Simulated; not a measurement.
**AcSb in the WC-type structure**

Level of theory: DFT, PBEsol, scalar-relativistic, no spin polarisation; plane waves to 600 eV with PAW datasets, 8×8×8 k-mesh, Gaussian smearing of 0.05 eV. The datasets are the program's generated set soft_2.

```xyz
2
Lattice="4.5671 0.0000 0.0000 -2.2835 3.9552 0.0000 0.0000 0.0000 4.2060" Properties=species:S:1:pos:R:3 pbc="T T T"
Ac    0.0000    0.0000    0.0000
Sb    2.2835    1.3184    2.1030
```

The structure was built from a prototype; whether the compound forms in it isn't claimed.

The cell above was scaled in volume, and shape and atoms were relaxed at each volume within its symmetry. Energies are counted from the cell above.

The cell is relaxed to zero pressure at this level.

```csv
V (Å³/atom),ΔE (meV/atom),P from the stress (GPa)
36.469,9.88,2.14
37.229,2.41,1.02
37.988,0.00,0.00
38.748,2.19,-0.90
39.508,8.50,-1.76
```

**Question.** Do the energies and the pressures agree? Compare −ΔE/ΔV between neighbouring points (1 meV/Å³ = 0.1602 GPa) with the mean of their pressures.

**Answer.** 
```tsv
interval (Å³/atom)	−ΔE/ΔV (GPa)	mean P (GPa)
36.47 to 37.23	1.6	1.6
37.23 to 37.99	0.5	0.5
37.99 to 38.75	-0.5	-0.5
38.75 to 39.51	-1.3	-1.3
```
They differ by 0.01 GPa at most.

**Question.** What do the two routes give for V0, B0 and B0′?

**Answer.** A third-order Birch–Murnaghan fit of the energies: V0 = 37.99 Å³/atom, B0 = 48 GPa, B0′ = 4.1. A polynomial of P in ln V, with B = −dP/d ln V at P = 0: V0 = 37.99 Å³/atom, B0 = 48 GPa, B0′ = 3.8. B0′ isn't converged to its last digit.

B0·V0 = 48.2 GPa × 37.99 Å³ = 11.44 eV/atom sets the scale: near the minimum ΔE ≈ ½ B0 V0 x², with x = V/V0 − 1, and a pressure of 0.5 GPa squeezes the volume by about 1 %. At the ends of the curve: x = −4.0 % predicts 9.2 meV/atom and the run gives 9.9; x = +4.0 % predicts 9.1 meV/atom and the run gives 8.5. The curve is steeper than the parabola on the compressed side and flatter on the expanded side: the bulk modulus rises with pressure.

Spin–orbit coupling, which matters for such heavy elements, is left out. The run is a metal.

Wall-clock times with 2 atoms in the input, where recorded: PBEsol fixed-volume relaxation (4 runs), 13 to 16 s each; PBEsol single point, 28 s. They ran on 4 threads of Arm Neoverse V1. Launch command: `dft run input.yaml --threads 4 --pin off --max-ram 4096MiB --backend cpu --events-out ev --progress --plain --runs-dir out`. The times give a sense of scale, and aren't a controlled comparison. The hosts were shared, so the times are rough. The program was a development build.
